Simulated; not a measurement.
The relaxed structure here is a generated cell of AlPt: the first start was made by a random draw of sites in a space group, and the end was not matched to a known phase here, so it may be hypothetical.

A relaxed structure of AlPt. Space group P6/mmm (No. 191). Level of theory: PBE (plane waves to 420 eV, PAW, scalar-relativistic).

```cif
data_Al2Pt2
_chemical_formula_sum 'Al2 Pt2'
_space_group_name_H-M_alt 'P6/mmm'
_space_group_IT_number 191
_space_group_name_Hall '-P 6 2'
_cell_length_a 4.37794
_cell_length_b 4.37794
_cell_length_c 5.17230
_cell_angle_alpha 90.000
_cell_angle_beta 90.000
_cell_angle_gamma 120.000
loop_
_atom_site_label
_atom_site_type_symbol
_atom_site_symmetry_multiplicity
_atom_site_Wyckoff_symbol
_atom_site_fract_x
_atom_site_fract_y
_atom_site_fract_z
_atom_site_occupancy
Al1 Al 2 e 0.00000 0.00000 0.25162 1
Pt1 Pt 2 d 0.33333 0.66667 0.50000 1
```

| Property | Result |
|---|---|
| Volume per atom | 21.46 Å³ |
| Density | 8.59 g/cm³ |
| Band gap | no gap (metallic) |
| Density of states at the Fermi level | about 1.0 states/eV/atom (0.05 eV Fermi–Dirac broadening, 12×12×9 k-mesh) |
| Shortest distances | Pt–Pt 2.53 Å; Al–Al 2.57 Å; Al–Pt 2.84 Å |
| k-mesh | 12×12×9 |

Band energies at high-symmetry points (eV from the Fermi level; labels of this space group; no spin-orbit coupling), from −5 eV up to 3.2 eV:

```tsv
point	energies
Γ	-4.96 -4.79 -4.79 -4.10 -4.10 -3.89 -3.89 -2.56 -2.16 -2.16 -1.64 -1.10 1.68
M	-4.87 -4.65 -3.48 -2.86 -2.80 -1.45 -1.41 -1.37 -0.80 -0.44 2.03 2.18
K	-4.51 -3.63 -3.63 -3.46 -3.46 -2.39 -2.39 -1.24 -1.10 0.06 2.02
A	-4.75 -4.75 -4.14 -4.14 -3.88 -3.88 -3.68 -2.26 -2.26 -1.54 1.93 2.54
L	-4.76 -3.27 -2.94 -2.21 -2.21 -1.45 -1.38 -0.41 -0.27 -0.04
H	-3.88 -3.88 -3.74 -3.01 -3.01 -2.49 -2.30 -2.30 -1.10 0.06 0.86 0.86
```

The run was done without spin polarisation, so magnetic order was not tested.

The run could not lose the symmetry of its start, so the end can be a saddle point.
